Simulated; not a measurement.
Bi$_{2}$Te$_{3}$:
```xyz
5
Lattice="2.1936 1.2665 10.0952 -2.1936 1.2665 10.0952 0.0000 -2.5330 10.0952" Properties=species:S:1:pos:R:3 pbc="T T T"
Bi     0.0000     0.0000    18.1667
Bi     0.0000     0.0000    12.1189
Te     0.0000     0.0000    23.9467
Te     0.0000     0.0000     6.3390
Te     0.0000     0.0000     0.0000
```

PBE+D3(BJ) (plane waves, PAW) gives a gap of 0.27 eV without spin–orbit coupling, maximum at Γ, minimum at Γ.

**Question.** What happens when spin–orbit coupling is switched on?

**Answer.** The bands invert at Γ, and the smallest gap on the 6×6×6 mesh and the path is about 0.15 eV. With this coupling the band edges lie away from Γ and can fall between the sampled points, so the full gap may be smaller.

Space group R-3m. Symmetry was held in the PBE+D3(BJ) relaxation.

Potentials: the earlier of the program's two PAW sets.
